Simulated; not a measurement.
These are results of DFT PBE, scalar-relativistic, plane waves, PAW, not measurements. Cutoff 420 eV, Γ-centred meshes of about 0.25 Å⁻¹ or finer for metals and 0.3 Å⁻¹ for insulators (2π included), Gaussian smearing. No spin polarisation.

Structures of Si3Ru4, relaxed with PBE:

A. Space group Im-3m (No. 229), cubic, a = 5.770 Å. Around Si lie 8 Ru at 2.50 Å and 4 Si at 2.88 Å; Ru has 6 Si at 2.50 Å and 6 Ru at 2.88 Å.

B. Space group I4/mmm (No. 139), tetragonal, a = 2.912 Å, c = 21.226 Å. Si on a site of symmetry 4mm has 8 Ru at 2.46–2.57 Å and 5 Si at 2.91–2.99 Å; around Si on a site of symmetry 4/mmm lie 8 Ru at 2.52 Å and 6 Si at 2.91–2.99 Å; Ru on its first site has 8 Si at 2.52–2.57 Å and 6 Ru at 2.89–2.91 Å; Ru on its second site is surrounded by 4 Si at 2.46 Å and 9 Ru at 2.82–2.91 Å.

C. Space group P-3m1 (No. 164), trigonal, a = 2.886 Å, c = 13.095 Å. Around Si on a site of symmetry 3m lie 6 Ru at 2.40–2.47 Å and 6 Si at 2.89 Å; Si on a site of symmetry -3m has 6 Ru at 2.51 Å and 6 Si at 2.89 Å; Ru on its first site is surrounded by 6 Si at 2.47–2.51 Å and 6 Ru at 2.89 Å; around Ru on its second site lie 3 Si at 2.40 Å and 9 Ru at 2.81–2.89 Å.

With PBE the energies per atom relative to A are: B −145 meV, C +8 meV.

Problem. Does r2SCAN, as single points on these cells at 500 eV, keep the order?

Solution. The order stays B < A < C.

```tsv
cell	group	coarse PBE screen (meV/atom, to 10)	PBE, fine mesh (meV/atom)	r2SCAN at the PBE cell (meV/atom)	r2SCAN pressure (GPa)	gap PBE (eV)	gap r2SCAN (eV)
A	Im-3m	0	0	0	-5.3	0.00	0.00
B	I4/mmm	-150	-145	-147	-6.0	0.00	0.00
C	P-3m1	10	8	36	-5.0	0.00	0.00
```

Energies count from A, gaps are read on the mesh, and pressure is positive in compression.

The k mesh leaves some 4 meV/atom of noise in the energy of each metallic cell. Trial moments fell under 0.15 μB along the way in Im-3m, I4/mmm and P-3m1; another start might hold them. With atoms moved at random, B came back. A and C had no clear such test and can be saddle points.

Wall times, where recorded: PBE single point (3 runs, 7 atoms), 4.6 to 24 s each on one thread; r2SCAN single point (3 runs, 7 atoms), 7.3 to 54 s each on one thread; PBE cell relaxation (3 runs, 7 atoms), 15 s to 2 min each on one thread; PBE phonon run, 29 min on 3 threads. They ran on Intel Xeon Gold 6455B (Sapphire Rapids). Launch command of the longest: `dft run input.yaml --threads 3 --pin off --max-ram 7680MiB --backend cpu --events-out ev --progress --plain --runs-dir out`. Each time covers all that its run computed. The hosts were shared, so the times are rough. The program was a development build.
